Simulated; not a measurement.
Na₂S:
```
Na2S
1.0
    0.00000     3.25561     3.25561
    3.25561     0.00000     3.25561
    3.25561     3.25561     0.00000
Na S
2 1
Direct
  0.25000   0.25000   0.25000
  0.75000   0.75000   0.75000
  0.00000   0.00000   0.00000
```

Relaxed with r²SCAN. Special points in fractions of this cell's reciprocal vectors: Γ (0.000, 0.000, 0.000); X (0.500, 0.000, 0.500); U (0.625, 0.250, 0.625); K (0.375, 0.375, 0.750); L (0.500, 0.500, 0.500); W (0.500, 0.250, 0.750).

### Question
List the band energies nearest the valence-band maximum at these points for DFT-r²SCAN with PAW potentials.

### Answer
In eV from the valence-band maximum; about four levels below and three above (degenerate sets whole), none deeper than 8.9 eV; points with the same levels are listed once.

| k | below | above |
|---|---|---|
| Γ | 0.00 0.00 0.00 | 3.09 8.43 8.43 8.43 |
| X | -1.46 -0.46 -0.46 | 4.20 6.76 9.42 |
| U | -1.21 -0.93 -0.35 | 4.93 7.18 8.74 |
| L | -1.65 -0.13 -0.13 | 5.53 6.99 7.70 7.70 |
| W | -1.01 -1.01 -0.59 | 5.18 7.94 8.03 8.03 |

Space group Fm-3m (anti-fluorite). Symmetry was held in the r²SCAN relaxation.

Potentials: the later of the program's two PAW sets.
